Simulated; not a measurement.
# AlB2-type PaGe₂

The computed numbers are results of PBE, scalar-relativistic (collinear spin) in a plane-wave PAW code at 420 eV, 10×10×10 k-mesh, Gaussian smearing of 0.05 eV; PAW files: the program's generated set soft_2.

```xyz
3
Lattice="4.3464 0.0000 0.0000 -2.1732 3.7641 0.0000 0.0000 0.0000 3.8447" Properties=species:S:1:pos:R:3 pbc="T T T"
Pa    0.0000    0.0000    0.0000
Ge    0.0000    2.5094    1.9223
Ge    2.1732    1.2547    1.9223
```

The structure was built from a prototype; whether the compound forms in it isn't claimed.

Magnetic state: non-magnetic, site spin moments none.

Which orbitals carry the states at the Fermi level, and how many states are there?

Within 0.1 eV of it: Pa 5f 69 %, Pa 6d 15 %, Ge 4p 13 % (shares among the projected shells). The density of states at the Fermi level is about 4.1 states/eV per cell, averaged over 0.3 eV.

Density of states (tetrahedra, averaged over 0.5 eV; states/eV per cell of 3 atoms; energy in eV from the Fermi level; projections on Löwdin-orthogonalised atomic orbitals, summed over sites):

```csv
E,total,Pa 5f up,Pa 5f down,Ge 4p,Pa 6d up,Pa 6d down
-5.60,0.3,0.0,0.0,0.1,0.0,0.0
-5.10,0.4,0.0,0.0,0.3,0.0,0.0
-4.60,1.1,0.0,0.0,0.7,0.1,0.1
-4.10,1.9,0.0,0.0,1.3,0.2,0.2
-3.60,1.5,0.0,0.0,1.0,0.1,0.1
-3.10,0.9,0.0,0.0,0.5,0.1,0.1
-2.60,1.4,0.0,0.0,0.8,0.2,0.2
-2.10,2.8,0.1,0.1,1.4,0.5,0.5
-1.60,1.9,0.1,0.1,0.7,0.4,0.4
-1.10,1.0,0.1,0.1,0.3,0.2,0.2
-0.60,2.9,0.6,0.6,0.8,0.4,0.4
-0.10,3.6,1.1,1.1,0.5,0.3,0.3
0.40,10.0,4.5,4.5,0.3,0.3,0.3
0.90,10.3,4.9,4.9,0.2,0.2,0.2
1.40,3.2,1.1,1.1,0.2,0.3,0.3
1.90,2.8,0.6,0.6,0.4,0.4,0.4
```

The calculation's cell holds 41 valence electrons, an odd number. Without magnetic order each band takes two, so one stays part-filled and the crystal must be a metal. (Only strong correlation, outside this picture, could make a Mott insulator of it.)

For elements this heavy, spin–orbit coupling would shift levels and gaps; it isn't included here.

A run of the calculation behind this (3 atoms in its input, 2 SCF iterations) took 74 s (wall time) on 2 threads of Arm Neoverse N1, with a peak memory of 0.78 GiB. Command: `dft run input.yaml --threads 2 --pin off --max-ram 3072MiB --backend cpu --events-out ev --progress --plain --runs-dir out`. The host was shared, and the program was a development build.
